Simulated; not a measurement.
input.yaml

```yaml
crystal:
  lattice:
    - [4.411069, 0.0, 0.0]
    - [0.0, 4.411069, 0.0]
    - [0.0, 0.0, 4.411069]
  atoms:
    - { symbol: Li, position: [0.0, 0.0, 0.0] }
    - { symbol: Mg, position: [0.5, 0.5, 0.0] }
    - { symbol: Mg, position: [0.5, 0.0, 0.5] }
    - { symbol: Mg, position: [0.0231531178, 0.5146903166, 0.5201107713] }
basis:
  ecutwfc: 420
kpoints:
  mp_grid: { grid: [8, 8, 8] }
hamiltonian:
  xc: pbe
scf:
  occupations: { method: gaussian, width: 0.1 }
output:
  forces: true
  stress: true
  eigenvalues: true
```

It can be run as
```bash
dft run input.yaml --threads 1 --pin off --backend cpu --events-out ev --progress --plain --runs-dir out  # memory cap (--max-ram) not shown
```

These are results of an electronic-structure code, DFT PBE, scalar-relativistic, plane waves, PAW, not measurements.

From the run's log, abridged (final results; tables in files aren't shown):

```
SCF 1 converged in 6 iterations: F = -5976.134996 eV  dr2 = 5.22e-9
SCF converged after 6 iterations
Free energy (F): -5976.134996 eV
Harris-Foulkes:  -5976.134996 eV  (|F-HF|=5.95e-9)
Internal energy: -5976.125441 eV  (E = F + TS)
E sigma→0 (E₀):  -5976.130219 eV
Entropy (-TS):   -0.009555 eV (-2.389 meV/atom)
Fermi energy:    4.889321 eV
--- Per-component energies (eV) ---
  E_band       = -1175.215373
  E_kinetic    = 246.234233
  E_local      = -5168.500266  (includes V_loc(G=0)·N_el)
  E_nonlocal   = 254.066828
  E_hartree    = 1856.751750
  E_xc         = -95.666695
  E_vxc        = -123.402461  (∫ρ·V_xc dr)
  E_paw        = -898.425354  (= ΣΔE_a)
  E_vpaw       = -97.120211  (= ΣTr[D̂ρ^β])
  E_aug_tail   = -0.000001  (compensation charges beyond the density's cutoff)
  E_ewald      = -2170.585936
  E_smearing   = -0.009555  (= −TS)
--- Forces (eV/Å), atoms counted from 1 ---
  atom   1  Li     0.02434886     0.05635088     0.07628968
  atom   2  Mg     0.17544080     0.00685630     0.15376477
  atom   3  Mg     0.17294090     0.11203844     0.00989537
  atom   4  Mg    -0.37273335    -0.17524273    -0.23994638
--- Stress (GPa, compression-positive) ---
        0.953329       0.089895       0.123982
        0.089895       0.926938       0.010142
        0.123982       0.010142       0.936199
  P = ⅓ Tr σ = 0.9388 GPa (9.388 kbar)
--- Band table (eV; the first three rows and the last of 260) ---
  k-point 0: bands = ["-71.1124", "-71.1081", "-71.1069", "-41.4703", "-37.8803", "-37.8782", "-37.8773", "-37.8608", "-37.8603", "-37.8594", "-37.8504", "-37.8499", "-37.8496", "-1.6146", "5.0232", "5.0305", "5.0362", "6.3174", "6.3255", "6.8696", "11.8350"]
  k-point 1: bands = ["-71.1123", "-71.1081", "-71.1070", "-41.4703", "-37.8797", "-37.8776", "-37.8765", "-37.8611", "-37.8603", "-37.8594", "-37.8511", "-37.8505", "-37.8502", "-1.5013", "3.9384", "5.1364", "5.1444", "6.4359", "6.7340", "7.8021", "10.4281"]
  k-point 2: bands = ["-71.1121", "-71.1081", "-71.1072", "-41.4703", "-37.8782", "-37.8760", "-37.8740", "-37.8618", "-37.8603", "-37.8592", "-37.8539", "-37.8516", "-37.8515", "-1.1654", "2.5605", "5.4655", "5.4735", "6.7669", "6.8918", "9.0019", "9.0154"]
  k-point 259: bands = ["-71.1109", "-71.1085", "-71.1080", "-41.4702", "-37.8889", "-37.8753", "-37.8753", "-37.8728", "-37.8528", "-37.8517", "-37.8511", "-37.8506", "-37.8495", "3.0607", "3.5640", "3.5944", "3.6108", "3.9288", "3.9446", "4.0004", "6.1203"]
```

Self-consistency was reached.

Cost: the PBE single point behind this (4 atoms in its input) took 18 s on one thread (processor not recorded). The program was a development build.
